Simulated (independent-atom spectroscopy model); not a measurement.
Calculated for a thin film: kinematic factor at the mean atomic weight, Rutherford cross section in the laboratory frame with L'Ecuyer screening, area = atoms × cross section. Energy loss, isotope splitting and nuclear resonances are left out, resolution is ideal, and atoms about as light as the ion give no peak. Conditions: 0.1 MeV ¹H ions, scattering angle 150°.

Task: Which composition gives this spectrum?

| energy (keV) | relative intensity |
| --- | --- |
| 79.0 | 34.5 |
| 91.0 | 85.0 |
| 93.4 | 65.8 |
| 94.8 | 100.0 |

In this model the signal per atom, relative to the largest, is 0.0689 for the peak at 79.0, 0.425 for the peak at 91.0, 0.658 for the peak at 93.4, 1.00 for the peak at 94.8.

A. Ca₂MnGa₂O₅
B. Ca₂Mn₂GaO₅
C. Ca₂MnGaO₅
D. Ca₂MnGa₂O₄

Result: C. Assignments: 79.0 O, 91.0 Ca, 93.4 Mn, 94.8 Ga. Intensity over signal per atom gives O 34.5/0.0689 ≈ 500, Ca 85.0/0.425 ≈ 200, Mn 65.8/0.658 ≈ 100, Ga 100.0/1.00 ≈ 100, in the ratio 5 : 2 : 1 : 1.
